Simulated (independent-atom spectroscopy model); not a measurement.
# X-ray reflectivity of Ru / CuO / SrTiO₃

Calculated: specular X-ray reflectivity by Parratt recursion with Névot-Croce roughness and Henke factors; no beam divergence or background; θ is the grazing angle of incidence, not 2θ. Photon energy 17479.3 eV; layers from the top.

| layer | density (g/cm³) | thickness (nm) | roughness of its top (nm) |
| --- | --- | --- | --- |
| Ru | 12.25 | 5.67 | 0.41 |
| CuO | 5.47 | 47.8 | 0.55 |
| SrTiO₃ | 5.12 | substrate | 0.76 |

(θ (°), log₁₀ R): (0.060, -0.01), (0.070, -0.01), (0.080, -0.01), (0.090, -0.01), (0.100, -0.01), (0.110, -0.01), (0.120, -0.01), (0.130, -0.02), (0.140, -0.02), (0.150, -0.04), (0.160, -0.10), (0.170, -0.17), (0.180, -0.20), (0.190, -0.28), (0.200, -0.32), (0.210, -0.39), (0.220, -0.47), (0.230, -0.52), (0.240, -0.61), (0.250, -0.71), (0.260, -0.77), (0.270, -0.88), (0.280, -0.99), (0.290, -1.07), (0.300, -1.19), (0.310, -1.33), (0.320, -1.44), (0.330, -1.56), (0.340, -1.73), (0.350, -1.89), (0.360, -2.01), (0.370, -2.20), (0.380, -2.42), (0.390, -2.55), (0.400, -2.70), (0.410, -2.91), (0.420, -2.93), (0.430, -2.88), (0.440, -2.91), (0.450, -2.85), (0.460, -2.74), (0.470, -2.72), (0.480, -2.71), (0.490, -2.65), (0.500, -2.62), (0.510, -2.63), (0.520, -2.64), (0.530, -2.62), (0.540, -2.64), (0.550, -2.68), (0.560, -2.71), (0.570, -2.72), (0.580, -2.77), (0.590, -2.83), (0.600, -2.88), (0.610, -2.92), (0.620, -2.99), (0.630, -3.08), (0.640, -3.14), (0.650, -3.21)

The reflectivity stays below one half from 0.2° on. Away from its ends the grid shows 2 minima deeper than 0.02 in log₁₀ R, and log₁₀ R is -3.2 at 0.65°. Above the critical angle this step would barely resolve the fastest fringes.
